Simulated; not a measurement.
VPbO3:
```
CELL_PARAMETERS angstrom
     -2.69055     2.69055     5.00551
      2.69055    -2.69055     5.00551
      2.69055     2.69055    -5.00551
ATOMIC_POSITIONS crystal
  Pb 0.99115 0.49115 0.50000
  V  0.28166 0.28166 0.00000
  O  0.11703 0.11703 0.00000
  O  0.09378 0.59378 0.00000
  O  0.09378 0.09378 0.50000
  Pb 0.49115 0.99115 0.50000
  V  0.78166 0.78166 0.00000
  O  0.61703 0.61703 0.00000
  O  0.59378 0.09378 0.00000
  O  0.59378 0.59378 0.50000
```
Starting moments (μB, in the order of the atoms Pb V O O O Pb V O O O): 0.0 1.0 -0.1 0.0 0.0 0.0 -1.0 0.1 0.0 0.0.

Relaxed with PBE. Special points in fractions of this cell's reciprocal vectors: Γ (0.000, 0.000, 0.000); X (0.000, 0.000, 0.500); P (0.250, 0.250, 0.250); N (0.000, 0.500, 0.000); M (0.500, 0.500, -0.500); S (0.322, 0.678, -0.322); S0 (-0.322, 0.322, 0.322); R (-0.144, 0.144, 0.500); G (0.500, 0.500, -0.144).

List the band energies nearest the valence-band maximum at these points for PBE (plane waves, PAW).

In eV from the valence-band maximum; about four levels below and three above (degenerate sets whole), none deeper than 8.9 eV; points with the same levels are listed once.

```csv
k,below,above
Γ ↑,-2.80 -2.80 -1.94 -0.53,0.51 0.51 1.82 1.82 1.82
X ↑,-3.42 -2.57 -1.78 0.00,0.87 0.91 1.12
P ↑,-3.70 -3.70 -2.13 -2.13 0.00,1.01 1.01 1.20
N ↑,-2.79 -2.77 -2.75 -0.26,0.65 0.98 0.98
M ↑,-2.89 -2.89 -1.94 -0.62,0.77 0.77 0.85
S ↑,-2.87 -2.72 -2.49 -0.32,0.66 0.85 1.19
R ↑,-3.25 -2.52 -2.05 -0.09,0.84 0.87 1.12
```

Space group P4mm. The workflow started from an entry of the Crystallography Open Database (COD, 300 K). Whether it is the stable phase at ambient conditions was not checked. Symmetry was held in the PBE relaxation, as lowered by the spin order; its stability against distortions is not shown here. Spin order of the final state: antiferromagnetic, chosen from 4 collinear starts compared on coarse meshes (ties went to the first, and starts can fall back to one state), not a proven ground state. No Hubbard U is applied. A crystal of weakly bound layers computed without a dispersion correction: the cell and the soft elastic constants depend strongly on that. Point labels and valley counts follow the cell and symmetry of the run, lower than the named group. Scalar-relativistic: spin–orbit coupling is off unless named, which matters more the heavier the elements.

Potentials: the later of the program's two PAW sets.
